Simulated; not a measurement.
A relaxation computed with an electronic-structure code, from input to last step.

```yaml
crystal:
  lattice:
    - [1.6566305392, 0.9564560877, 7.4464693186]
    - [-1.6566305392, 0.9564560877, 7.4464693186]
    - [0.0, -1.9129121755, 7.4464693186]
  atoms:
    - { symbol: Zr, position: [0.277422427, 0.277422427, 0.277422427] }
    - { symbol: Zr, position: [0.722577573, 0.722577573, 0.722577573] }
    - { symbol: Sn, position: [0.5, 0.5, 0.5] }
basis:
  ecutwfc: 420
kpoints:
  mp_grid: { grid: [15, 15, 15] }
hamiltonian:
  xc: pbe
scf:
  occupations: { method: gaussian, width: 0.1 }
output:
  forces: true
  stress: true
  eigenvalues: true
relax:
  adjacent_minimum: "off"
  f_tol: 0.01
  max_steps: 60
  cell: { stress_tol: 0.1 }
```

```bash
dft run input.yaml --threads 1 --pin off --max-ram 1331MiB --backend cpu --events-out ev --progress --plain --runs-dir out
```

Theory: DFT PBE, scalar-relativistic, plane waves, PAW.

Of 5 frames 4 are shown, positions in Å and forces in eV/Å; the SCF threshold varies from step to step. Steps run on the plane waves of an earlier cell, with a Pulay correction in the pressure. The basis is chosen afresh for the last frame, the zero of the energies, and at times for earlier ones too; energy and pressure step there, also at an unchanged geometry. The mark taken_back stands on steps that the optimiser undid.

```xyz
3
Lattice="1.6566 0.9565 7.4465 -1.6566 0.9565 7.4465 0.0000 -1.9129 7.4465" Properties=species:S:1:pos:R:3:forces:R:3 pbc="T T T" step=1 free_energy_over_end_meV_per_atom=1.75 pressure_GPa=-0.12
Zr    0.0000    0.0000    6.1975    0.0000    0.0000    0.1897
Zr    0.0000    0.0000   16.1420    0.0000    0.0000   -0.1897
Sn    0.0000    0.0000   11.1697    0.0000    0.0000    0.0000
3
Lattice="1.6464 0.9505 7.5096 -1.6464 0.9505 7.5096 0.0000 -1.9011 7.5096" Properties=species:S:1:pos:R:3:forces:R:3 pbc="T T T" step=2 free_energy_over_end_meV_per_atom=3.00 pressure_GPa=0.44 taken_back
Zr    0.0000    0.0000    6.2927    0.0000    0.0000   -0.3383
Zr    0.0000    0.0000   16.2360    0.0000    0.0000    0.3383
Sn    0.0000    0.0000   11.2644    0.0000    0.0000    0.0000
3
Lattice="1.6518 0.9537 7.4848 -1.6518 0.9537 7.4848 0.0000 -1.9074 7.4848" Properties=species:S:1:pos:R:3:forces:R:3 pbc="T T T" step=3 free_energy_over_end_meV_per_atom=0.10 pressure_GPa=-0.07
Zr    0.0000    0.0000    6.2438    0.0000    0.0000    0.0165
Zr    0.0000    0.0000   16.2105    0.0000    0.0000   -0.0165
Sn    0.0000    0.0000   11.2272    0.0000    0.0000    0.0000
3
Lattice="1.6483 0.9516 7.5050 -1.6483 0.9516 7.5050 0.0000 -1.9033 7.5050" Properties=species:S:1:pos:R:3:forces:R:3 pbc="T T T" step=5 free_energy_over_end_meV_per_atom=0.00 pressure_GPa=0.03
Zr    0.0000    0.0000    6.2619    0.0000    0.0000    0.0059
Zr    0.0000    0.0000   16.2531    0.0000    0.0000   -0.0059
Sn    0.0000    0.0000   11.2575    0.0000    0.0000    0.0000
```

Cost: the PBE cell relaxation behind this (3 atoms in its input) took 2.5 min on one thread (processor not recorded). The program was a development build.
